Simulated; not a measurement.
Input:

Input:
```yaml
crystal:
  lattice:
    - [2.3419989927, -6.1295569852, 0.0]
    - [2.3419989927, 6.1295569852, 0.0]
    - [0.0, 0.0, 4.5916926329]
  atoms:
    - { symbol: In, position: [0.4034746013, 0.5965253987, 0.75] }
    - { symbol: In, position: [0.5965253987, 0.4034746013, 0.25] }
    - { symbol: I, position: [0.1453698102, 0.8546301898, 0.75] }
    - { symbol: I, position: [0.8546301898, 0.1453698102, 0.25] }
kpoints:
  mp_grid: { grid: [6, 6, 6] }
basis: { xc_grid: 2, fft_grid_basis: typed }
hamiltonian:
  xc: lda
  pseudopotentials: { kind: paw }
scf:
  occupations: { method: fixed }
checkpoint: { read: static.run }
output: { write_density: true, elf: true, volumetric_format: npy }
```

Output (shortened):

```
Pseudopotential: In, paw, valence charge 13
Pseudopotential: I, paw, valence charge 17
Functional definition: SPW92
Crystal: 4 atoms, lattice volume = 131.831 Å³
Basis set: ecut = 420 eV, 2565 PW (Γ), exchange–correlation on 90×90×64 points (8 copies of the dense FFT grid, shifted against one another)
Bands: 36, of which v1, the nominal top of the filled ones, is band 30 counted from 1 (29 counted from 0)
Symmetry: 8 space group operations
Space group: Cmcm (ITA 63), of the structure as read, at distance tolerance 5.1e-5 Å
k-points: 52 of 216
Stability of the state it starts from, as read at its close in the unpolarized treatment …
iter 1 solved again at ethr=2.75e-7 eV; its pass at ethr=3.10e-3 eV (dr2=1.65e-4 eV) is discarded
SCF iter   1: F=—  HF=-25627.731564 eV  |F-HF|=—  |Δ(HF+E_count)|=         —  Δρ=4.14e-7  dr2=1.46e-10  ethr=2.75e-7  ⟨swp⟩=3.0  Hψ=11308  notcnv=0  defer=207
preconditioner: auto → Resta (q_TF=auto, 2.393 Å⁻¹)
SCF iter   2: F=—  HF=-25627.731562 eV  |F-HF|=—  |Δ(HF+E_count)|=   2.25e-6  Δρ=2.29e-7  dr2=5.40e-11  ethr=1.00e-12  ⟨swp⟩=12.5  Hψ=10775  notcnv=0
SCF iter   3: F=-25627.731562 eV  HF=-25627.731562 eV  |F-HF|=1.46e-11  |Δ(HF+E_count)|=    0.00e0  Δρ=1.51e-7  dr2=2.45e-11  ethr=1.00e-12  ⟨swp⟩=1.0  Hψ=3862  notcnv=0
SCF 1 converged in 3 iterations: F = -25627.731562 eV  dr2 = 2.45e-11
SCF converged after 3 iterations
Free energy (F): -25627.731562 eV
Harris-Foulkes:  -25627.731562 eV  (|F-HF|=1.46e-11)
Internal energy: -25627.731562 eV  (E = F + TS)
E sigma→0 (E₀):  -25627.731562 eV
Fermi energy:    7.539249 eV
--- Per-component energies (eV) ---
  E_band       = -819.890421
  E_kinetic    = 861.220556
  E_local      = -6019.404147  (includes V_loc(G=0)·N_el)
  E_nonlocal   = 566.464275
  E_hartree    = 2831.199694
  E_xc         = -684.128054
  E_vxc        = -461.866249  (∫ρ·V_xc dr)
  E_paw        = -17340.187441  (= ΣΔE_a)
  E_vpaw       = -1428.704554  (= ΣTr[D̂ρ^β])
  E_aug_tail   = 0.000175  (compensation charges beyond the density's cutoff)
  E_ewald      = -5845.028123
  E_core_change = 2.131503  (= ΣΔE_core)
  E_smearing   =  0.000000  (= −TS)
  E_closure    = 0.000000  (closes the sum)
  Σ components = -25627.731562   (vs F -25627.731562, Δ=0.00e0)
  [band-id]    e_kinetic+e_local+e_nonlocal+2·e_hartree+e_vxc+e_vpaw+e_augmentation_tail = -819.890556   (vs E_band -819.890421, Δ=-1.35e-4)
--- Band table (eV; the first three rows and the last of 52) ---
  k-point 0: bands = ["-37.2970", "-37.2968", "-37.2968", "-37.2967", "-37.2944", "-37.2940", "-37.2908", "-37.2906", "-37.2900", "-37.2892", "-6.5225", "-6.4774", "-6.4052", "-6.3757", "-6.3581", "-6.3222", "-6.3221", "-6.3084", "-6.2932", "-6.2154", …
  k-point 1: bands = ["-37.2970", "-37.2968", "-37.2968", "-37.2967", "-37.2943", "-37.2940", "-37.2908", "-37.2906", "-37.2899", "-37.2892", "-6.5016", "-6.4696", "-6.4047", "-6.3823", "-6.3654", "-6.3185", "-6.3181", "-6.3048", "-6.3001", "-6.2309", …
  k-point 2: bands = ["-37.2970", "-37.2968", "-37.2968", "-37.2968", "-37.2943", "-37.2941", "-37.2907", "-37.2905", "-37.2898", "-37.2894", "-6.4505", "-6.4462", "-6.4080", "-6.3919", "-6.3806", "-6.3284", "-6.3106", "-6.3074", "-6.3010", "-6.2635", …
  k-point 51: bands = ["-37.2969", "-37.2969", "-37.2968", "-37.2968", "-37.2942", "-37.2942", "-37.2906", "-37.2906", "-37.2896", "-37.2896", "-6.4417", "-6.4417", "-6.3859", "-6.3859", "-6.3460", "-6.3460", "-6.3088", "-6.3088", "-6.2864", "-6.2864", …
```

Cost: around 9 core-seconds (rough) on shared cores.

The workflow started from a Materials Project entry (that database holds measured and hypothetical structures alike); the Crystallography Open Database files this formula in space group No. 63, but the cells were not matched. Its standing as an ambient phase is unchecked. Symmetry was held in the LDA relaxation; whether a distortion lowers the energy is not shown. A crystal of weakly bound layers computed without a dispersion correction: the cell and the soft elastic constants depend strongly on that. Spin–orbit coupling is left out wherever it is not named.

Potentials: the later of the program's two PAW sets.

The program is a plane-wave DFT code.
